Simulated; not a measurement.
Consider the following.

V$_{2}$GeC:
```cif
data_C2Ge2V4
_chemical_formula_sum 'V4 Ge2 C2'
_space_group_name_H-M_alt 'P63/mmc'
_space_group_IT_number 194
_space_group_name_Hall '-P 6c 2c'
_cell_length_a 2.97086
_cell_length_b 2.97086
_cell_length_c 12.07793
_cell_angle_alpha 90.000
_cell_angle_beta 90.000
_cell_angle_gamma 120.000
loop_
_atom_site_label
_atom_site_type_symbol
_atom_site_symmetry_multiplicity
_atom_site_Wyckoff_symbol
_atom_site_fract_x
_atom_site_fract_y
_atom_site_fract_z
_atom_site_occupancy
V1 V 4 f 0.33333 0.66667 0.08798 1
Ge1 Ge 2 d 0.66667 0.33333 0.25000 1
C1 C 2 a 0.00000 0.00000 0.00000 1
```

This is the PBEsol-relaxed structure.

Task: All from PBEsol (plane waves, PAW), unless another level is named. Predict the electronic character.

Result: metallic (no gap).

Task: Give the density of states at the Fermi level.

Result: 0.69 states/eV per atom (mean over ±0.08 eV).

Task: And the formation energy from the elements (no fitted shifts)?

Result: -0.58 eV/atom.

Task: Predict the gap with spin–orbit coupling.

Result: none (metallic).

Space group P6_3/mmc. The first step of the workflow began from a Materials Project structure, measured or hypothetical; the Crystallography Open Database copy checked does not list it. Its standing as an ambient phase is unchecked. The cell was relaxed with PBEsol under the symmetry of its start; of distortions, only those at the zone centre were tested. No spin polarisation was allowed. The references are the lowest solids computed at this level, not always the standard phases. Spin–orbit coupling is left out wherever it is not named.

Potentials: the later of the program's two PAW sets.
